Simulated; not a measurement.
MgSe:
```
CELL_PARAMETERS angstrom
      4.22023     0.00000     0.00000
     -2.11012     3.65483     0.00000
      0.00000     0.00000     6.78239
ATOMIC_POSITIONS crystal
  Mg 0.66667 0.33333 0.49758
  Mg 0.33333 0.66667 0.99758
  Se 0.66667 0.33333 0.87742
  Se 0.33333 0.66667 0.37742
```

Relaxed with PBEsol.

### Question
Decompose the optical modes at the zone centre into irreducible representations, and say which are infrared and Raman allowed.

### Answer
Point group 6mm: Γ_opt = A1 + 2B1 + E1 + 2E2. Infrared: A1, E1. Raman: A1, E1, E2.

### Question
Assign frequencies (DFPT, PBEsol in a plane-wave PAW code; without the LO–TO term).

### Answer
E2 54, B1 160, A1 260, E2 268, E1 273, B1 288 cm⁻¹.

Subscripts of B labels follow the axes of the standard setting.

Space group P6_3mc (wurtzite). The workflow started from a Materials Project entry (that database holds measured and hypothetical structures alike); the Crystallography Open Database copy checked does not list it. COD files the formula under space group No. 225. Whether it is the stable phase at ambient conditions was not checked. The PBEsol relaxation kept the symmetry of its start; whether a distortion lowers the energy is not shown.

Potentials: the earlier of the program's two PAW sets. The files were generated under PBE; for other functionals the program regenerates the frozen cores, and for LDA and PBEsol the local potential too.
